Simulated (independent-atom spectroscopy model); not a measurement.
Li₅Mn₄O₈: ion backscattering

Material: Li₅Mn₄O₈, density 3.843 g/cm³ (from a DFT-relaxed cell). Simulated ion backscattering from a thin film (Rutherford cross sections with L'Ecuyer screening, mean atomic weights, no energy loss or resonances); ideal resolution, and atoms about as light as the ion give no peak.

Input settings:

```yaml
task: "rbs"
elements: ["Li", "Mn", "O"]
counts: [5, 4, 8]
density: 3.843   # g/cm^3
ion: "H"
ion_energy: 0.2   # MeV
scattering_angle: 120   # deg
```

Conditions: 0.2 MeV ¹H ions, scattering angle 120°.

```csv
energy (keV),assignment,relative intensity,kinematic factor,cross section (b/sr)
128.9,Li,1.8,0.6447,0.505
165.5,O,20.7,0.8277,3.65
189.3,Mn,100.0,0.9465,35.3
```

Task: How do the shares of the listed intensity compare with the atomic fractions?

Result: Mn: 81.6 % of the intensity, 23.5 % of the atoms; O: 16.9 % of the intensity, 47.1 % of the atoms; Li: 1.5 % of the intensity, 29.4 % of the atoms. The Rutherford cross section grows roughly as Z².
